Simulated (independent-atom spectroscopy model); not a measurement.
## X-ray reflectivity of TiSi₂ / GaN / LiF / Nb₂O₅ / GaAs

Simulated: specular X-ray reflectivity by Parratt recursion with Névot-Croce roughness and Henke factors; no beam divergence or background; θ is the grazing angle of incidence, not 2θ. Photon energy 8047.8 eV; layers from the top.

| layer | density (g/cm³) | thickness (nm) | roughness of its top (nm) |
| --- | --- | --- | --- |
| TiSi₂ | 3.72 | 10.7 | 0.26 |
| GaN | 5.97 | 55.8 | 0.16 |
| LiF | 2.59 | 8.16 | 0.7 |
| Nb₂O₅ | 4.07 | 19.5 | 0.89 |
| GaAs | 5.32 | substrate | 0.62 |

(θ (°), log₁₀ R): (0.060, -0.01), (0.070, -0.01), (0.080, -0.01), (0.090, -0.01), (0.100, -0.02), (0.110, -0.02), (0.120, -0.02), (0.130, -0.02), (0.140, -0.02), (0.150, -0.03), (0.160, -0.03), (0.170, -0.03), (0.180, -0.03), (0.190, -0.04), (0.200, -0.04), (0.210, -0.05), (0.220, -0.05), (0.230, -0.05), (0.240, -0.06), (0.250, -0.07), (0.260, -0.08), (0.270, -0.09), (0.280, -0.10), (0.290, -0.12), (0.300, -0.15), (0.310, -0.20), (0.320, -0.29), (0.330, -0.54), (0.340, -4.33), (0.350, -1.31), (0.360, -1.07), (0.370, -1.62), (0.380, -1.58), (0.390, -1.03), (0.400, -1.21), (0.410, -2.02), (0.420, -1.68), (0.430, -1.23), (0.440, -1.17), (0.450, -1.46)

The reflectivity stays below one half from 0.33° on. Away from its ends the grid shows 3 minima deeper than 0.02 in log₁₀ R, and log₁₀ R is -1.5 at 0.45°.
